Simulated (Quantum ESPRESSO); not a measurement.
Field gradients of NaLaS2 from a PBE PAW density (pw.x of a modified build of Quantum ESPRESSO, JTH datasets) with the all-electron reconstruction of Petrilli and co-workers, 30 Ha, k-mesh 6×6×6 through Γ:

```xyz
4
Lattice="2.1296 1.2295 6.4848 -2.1296 1.2295 6.4848 0.0000 -2.4591 6.4848" Properties=species:S:1:pos:R:3 pbc="T T T"
Na     0.0000     0.0000     9.7272
La     0.0000     0.0000     0.0000
S      0.0000     0.0000    14.5022
S      0.0000     0.0000     4.9522
```
The cell was made here from a computed Materials Project entry: strained by -2 % along the unique axis and by +1 % across it, atoms relaxed (PBE without dispersion, pw.x of Quantum ESPRESSO, symmetry kept). The parent is NaLaS2 in R-3m; whether this form has been observed was not checked. Stability against distortions was not tested. The run has no spin polarisation.

Vzz is the sum of three terms, each taken along its main axis: the smooth valence density, the ions (nucleus and frozen core) with the augmentation charges of all other spheres, and the all-electron minus smooth density in the atom's own sphere. The split hangs on the datasets.  Cores are frozen. La had no test against all-electron runs. Spin–orbit coupling is left out, a limit on La.

```csv
site,smooth valence density,ions and other spheres,own sphere,Vzz (a.u.)
La (atom 2),0.097,-0.101,…,…
```

**Question.** Fill in the missing entries.

**Answer.** 
- La (atom 2), own sphere: 0.715
- La (atom 2), Vzz (a.u.): 0.711
